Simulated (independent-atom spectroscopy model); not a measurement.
# X-ray reflectivity of Au / GaAs

Model calculation of the specular X-ray reflectivity by Parratt recursion with Névot-Croce roughness and Henke factors; no beam divergence or background; θ is the grazing angle of incidence, not 2θ. Photon energy 17479.3 eV; layers from the top.

```
layer  density (g/cm³)  thickness (nm)  roughness of its top (nm)
   Au            18.75            2.52                       0.43
 GaAs             5.32       substrate                       0.22
```

(θ (°), log₁₀ R): (0.100, -0.06), (0.150, -0.22), (0.200, -0.56), (0.250, -0.80), (0.300, -1.02), (0.350, -1.23), (0.400, -1.45), (0.450, -1.68), (0.500, -1.91), (0.550, -2.17), (0.600, -2.45), (0.650, -2.77), (0.700, -3.15), (0.750, -3.64), (0.800, -4.40), (0.850, -6.43), (0.900, -4.64), (0.950, -4.22), (1.000, -4.04), (1.050, -3.97), (1.100, -3.97), (1.150, -4.02), (1.200, -4.10), (1.250, -4.21), (1.300, -4.35), (1.350, -4.52), (1.400, -4.72), (1.450, -4.93), (1.500, -5.15), (1.550, -5.35), (1.600, -5.50), (1.650, -5.57), (1.700, -5.58), (1.750, -5.59), (1.800, -5.60), (1.850, -5.63), (1.900, -5.67), (1.950, -5.74), (2.000, -5.81), (2.050, -5.91)

The reflectivity stays below one half from 0.2° on. Away from its ends the grid shows 1 minimum deeper than 0.02 in log₁₀ R, and log₁₀ R is -5.9 at 2.05°.
